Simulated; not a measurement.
Formation energy from PBE minus that from PBEsol (eV/atom), each on its own relaxed cell (plane waves, PAW; no spin–orbit coupling, no Hubbard U), over 22 phases of the class «nitrides»: what sign and size do you expect?

Mean 0.14 eV/atom, median 0.14 eV/atom, mean absolute 0.14 eV/atom; eight in ten lie between 0.10 and 0.20 eV/atom, and 100 % are above zero.

Some cases that may be named, with their rank among the 22 from the lowest: AlSi3C3N, P3m1 (Pearson symbol hP8) 0.07 eV/atom (rank 1); LaN, Pnma (La on 4c, N on 4c) 0.10 eV/atom (rank 2); SiMo2N, P6_3/mmc (Si on 2d, Mo on 4f, N on 2a) 0.13 eV/atom (rank 10); AlBN2, chalcopyrite 0.14 eV/atom (rank 11); HfScTaN3, P3m1 (Pearson symbol hP6) 0.21 eV/atom (rank 21); HfN, rock salt 0.22 eV/atom (rank 22).

The phases are those computed here (of each formula those with measured values and the lowest at some level), not a balanced benchmark, and neither functional is the truth. Pairs that end in unlike spin orders or unlike minima (c/a over 6 % apart, 30 % for weakly bound crystals), magnets with 4f shells, solids of gases and phases set aside for tests are left out.

2 of the phases carry moments, in the orders computed and without U.

Built on a structure type that need not be the filed one of that space group: LaN, Pnma (La on 4c, N on 4c). Typed or built starts, not in the databases checked: AlSi3C3N, P3m1 (Pearson symbol hP8); LaN, Pnma (La on 4c, N on 4c); AlBN2, chalcopyrite; SiMo2N, P6_3/mmc (Si on 2d, Mo on 4f, N on 2a); HfScTaN3, P3m1 (Pearson symbol hP6). Standing as an ambient phase not checked: LaN, Pnma (La on 4c, N on 4c). Began spin-polarised and lost the moments: SiMo2N, P6_3/mmc (Si on 2d, Mo on 4f, N on 2a) with PBE; SiMo2N, P6_3/mmc (Si on 2d, Mo on 4f, N on 2a) with PBEsol. Unstable at this level: LaN, Pnma (La on 4c, N on 4c) with PBEsol. All cells were relaxed under the symmetry of their starts (and spin orders); stability against distortions was not tested throughout. Named crystals with no word on spin ran without spin polarisation. Spin–orbit coupling is left out wherever it is not named.

Potentials: the earlier of the program's two PAW sets. The files were generated under PBE; for other functionals the program regenerates the frozen cores, and for LDA and PBEsol the local potential too.

The program is a plane-wave DFT code.

Formation energies count from the lowest solids of the elements computed at the same level, not from gases.
